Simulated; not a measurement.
A sheet of SrZr2O5 (perovskite (001) sheet AB2X5, P4/mmm in the vacuum cell, 8 atoms) under equal strain ε along x and y, atoms relaxed, r²SCAN+D4 in a plane-wave PAW code. Strained cells keep size and symmetry, so buckling is not allowed; words on stability below refer to the unstrained layer.

| ε (%) | tension xx (N/m) | gap on the k-mesh (eV) |
|---|---|---|
| -4 | -17.49 | 3.01 |
| -2 | -7.75 | 3.11 |
| 0 | 0.00 | 3.18 |
| 2 | 6.12 | 3.21 |
| 4 | ? | ? |

Fit the shown tensions and predict the withheld one.

A parabola gives σ = 0.05 + 347.6ε + (-2263)ε² N/m, whose slope estimates C11 + C12. At ε = 0.04 that is 10.33 N/m. The run itself gave 10.94 N/m.

Do the same for the gap, with a straight line.

E_g = 3.16 + (3.35)ε eV gives 3.29 eV. The run gave 3.10 eV, so a line does not hold over the range.

The layer was typed in or built on a layer type; whether it exists free-standing was not checked. Symmetry was held in the r²SCAN+D4 relaxation; whether a distortion lowers the energy is not shown. No spin polarisation was allowed. Scalar-relativistic: spin–orbit coupling is off unless named, which matters more the heavier the elements.

Potentials: the later of the program's two PAW sets.
